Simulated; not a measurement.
A distorted cell of hypothetical WGe (rock salt):

```
WGe
1.0
    0.00000     5.09767     5.09767
    2.54883     2.54883     5.09767
    2.54883     2.54883     0.00000
Ge W
2 2
Direct
  0.10238   0.89762   0.10238
  0.39762   0.10238   0.89762
  0.89211   0.60789   0.39211
  0.60789   0.39211   0.60789
```

Computed with PBEsol (plane waves to 420 eV, PAW, scalar-relativistic). k mesh 16×16×16 (Γ-centred), Fermi-Dirac smearing 0.05 eV. Compression counts positive. With partly filled bands, energies and forces of such displacements shift with the k mesh and the smearing. Spin-orbit coupling is left out, though W is heavy. WGe is run without spin polarisation. WGe was placed on the rocksalt prototype; in this space group it isn't among the measured cells at hand, so it is a hypothetical phase, unless it forms under other conditions. WGe was relaxed with its symmetry unable to fall.

**Question.** What forces act on the atoms (eV/Å, Cartesian)?

**Answer.** 
| atom | Fx | Fy | Fz |
|---|---|---|---|
| Ge1 | 0.000 | 0.080 | 0.000 |
| Ge2 | 0.000 | -0.080 | 0.000 |
| W3 | 0.000 | 0.304 | 0.000 |
| W4 | 0.000 | -0.304 | 0.000 |

**Question.** Give the stress tensor in GPa and the pressure.

**Answer.** 
```
    0.1      0.0      0.0
    0.0      1.5      0.0
    0.0      0.0     -8.4
```
The pressure, a third of the trace, is -2.2 GPa.

(A displaced cell: forces are minus the slopes of the energy, force constants its curvatures, and phonons follow from these.)
